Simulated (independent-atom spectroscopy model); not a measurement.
## Microprobe k-ratios of Cr₅SiB₂

Material: Cr₅SiB₂, density 6.33 g/cm³ (from a DFT-relaxed cell). Simulated microprobe data: single-scattering Monte Carlo (8000 tracks, Dirac elastic cross sections, Joy-Luo stopping), k-ratios against notional pure-element standards, absorption on the way out, no fluorescence or Coster-Kronig feeding. H to Be give no line. Absorption of lines under 1 keV comes from tables that are poor there, so their k-ratios are uncertain by tens of per cent; lines near an edge of the matrix are ill-defined too.

Input settings:

```yaml
task: "epma"
elements: ["Cr", "Si", "B"]
counts: [5, 1, 2]
density: 6.33   # g/cm^3
beam_energy: 20.0   # keV
take_off_angle: 40   # deg
```

Beam 20 keV at normal incidence, take-off angle 40°.

```
 line  mass share (%)  k-ratio  k / mass fraction  escaping fraction  mean depth (nm)
Cr Kα            83.9    0.814               0.97               0.97              390
Si Kα             9.1   0.0617               0.68               0.53              460
 B Kα             7.0   0.0163               0.23               0.03              510
```

Run: 1.1 s of CPU time on 1 thread of Intel(R) Xeon(R) Processor @ 2.60GHz (shared host), peak memory 0.87 GiB. The time includes the standards where they had not yet been cached.
